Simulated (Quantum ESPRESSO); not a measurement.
**Quadrupole interaction in KSrCO₃F**

```yaml
crystal:
  lattice:
    - [5.25980, 0.00000, 0.00000]
    - [-2.62990, 4.55512, 0.00000]
    - [0.00000, 0.00000, 4.69560]
  atoms:
    - { symbol: Sr, position: [0.66667, 0.33333, 0.50000] }
    - { symbol: K, position: [0.00000, 0.00000, 0.00000] }
    - { symbol: F, position: [0.66667, 0.33333, 0.00000] }
    - { symbol: O, position: [0.61804, 0.80902, 0.50000] }
    - { symbol: O, position: [0.19098, 0.38196, 0.50000] }
    - { symbol: O, position: [0.19098, 0.80902, 0.50000] }
    - { symbol: C, position: [0.33333, 0.66667, 0.50000] }
```
The cell was made here from an entry of the Crystallography Open Database (unchecked): atoms relaxed with PBE in the measured cell (PBE without dispersion, pw.x of a modified build of Quantum ESPRESSO, symmetry kept).  Stability against distortions was not tested.

Principal values are ordered |Vxx| ≤ |Vyy| ≤ |Vzz|, η = (Vxx − Vyy)/Vzz, and C_Q = eQVzz/h is given by its size. Cores are frozen. Against all-electron runs on small test molecules, this scheme's |Vzz| missed by +10 % on K, −6 to +4 % (−29 % in KF) on F, −2 to +6 % on O, +9 % on C. Sr had no test against all-electron runs. Where η passes 0.9 the sign of Vzz means little.

Quadrupole moments taken as inputs (sizes, barn, from the tables of PySCF and pymatgen): ⁸⁷Sr 0.305, ³⁹K 0.0585, ¹⁷O 0.0256.

### Question
What do the calculations give at each independent site (field gradients by the PAW reconstruction of the field gradient on a scalar-relativistic PBE ground state (Quantum ESPRESSO, JTH datasets), 22.5 Ha, k-mesh 5×5×5 through Γ)?

### Answer
```json
[
 {"site": "Sr (atom 1)", "site symmetry": "-6m2", "Vzz (10²¹ V/m²)": "-2.96", "η_Q": "0.00", "∣C_Q∣ (MHz)": "21.8 (⁸⁷Sr)"},
 {"site": "K (atom 2)", "site symmetry": "-6m2", "Vzz (10²¹ V/m²)": "-1.93", "η_Q": "0.00", "∣C_Q∣ (MHz)": "2.73 (³⁹K)"},
 {"site": "F (atom 3)", "site symmetry": "-6m2", "Vzz (10²¹ V/m²)": "-0.75", "η_Q": "0.00", "∣C_Q∣ (MHz)": "–"},
 {"site": "O (atoms 4, 5, 6)", "site symmetry": "mm2", "Vzz (10²¹ V/m²)": "11.06", "η_Q": "0.96", "∣C_Q∣ (MHz)": "6.84 (¹⁷O)"},
 {"site": "C (atom 7)", "site symmetry": "-6m2", "Vzz (10²¹ V/m²)": "3.67", "η_Q": "0.00", "∣C_Q∣ (MHz)": "–"}
]
```
